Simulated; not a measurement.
A starting guess for Sc:

```xyz
2
Lattice="0.0000 3.4122 3.4122 3.4122 0.0000 3.4122 3.4122 3.4122 0.0000" Properties=species:S:1:pos:R:3 pbc="T T T"
Sc     0.0000     0.0000     0.0000
Sc     1.7061     1.7061     1.7061
```

Question: What pressure does plane-wave PAW PBE find here?

Answer: -1.1 GPa.

Question: Cell and atoms are relaxed under the start's symmetry. What changes?

Answer: The volume shrinks by 15.3 % and the energy changes by -22 meV/atom; space group Fd-3m. Structure at the end of this first relaxation, on a coarse k-mesh:
```xyz
2
Lattice="0.0000 3.2291 3.2291 3.2291 0.0000 3.2291 3.2291 3.2291 0.0000" Properties=species:S:1:pos:R:3 pbc="T T T"
Sc     0.0000     0.0000     0.0000
Sc     1.6146     1.6146     1.6146
```

The start of the workflow was typed in or built on a structure type; neither database checked (COD, Materials Project) lists it. It is not the phase usual at ambient conditions (space group No. 194). Symmetry was held in the PBE relaxation; its stability against distortions is not shown here. The run is not spin-polarised.

Potentials: the later of the program's two PAW sets.
